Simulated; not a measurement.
According to PBE (plane waves, PAW), MgTiNO in the tetragonal phase (P4/mmm; Ti on 1a, N on 1c, Mg on 1d, O on 1b) relaxes to a = 2.983 Å, c = 4.365 Å. Ti has 6 nearest neighbours from 2.11 Å (octahedral); N has 6 nearest neighbours from 2.11 Å (octahedral); Mg has 6 nearest neighbours from 2.11 Å (octahedral); O has 6 nearest neighbours from 2.11 Å (octahedral). Its formation energy from the elements is -1.98 eV/atom, with no fitted shifts.

Electronic character: metallic (no gap). The magnetic state found is non-magnetic (starting moments vanished).

The bulk modulus is 197 GPa.

The start of the workflow was typed in or built on a structure type; neither database checked (COD, Materials Project) lists it. Whether it is the stable phase at ambient conditions was not checked. The PBE relaxation kept the symmetry of its start; its stability against distortions is not shown here. The workflow began spin-polarised and lost its moments. The compound may be a true metal, but semilocal functionals without U, or a wrong spin order, can also close a gap. The references are the lowest solids computed at this level, not always the standard phases (solids in place of the gases).

Potentials: the earlier of the program's two PAW sets.
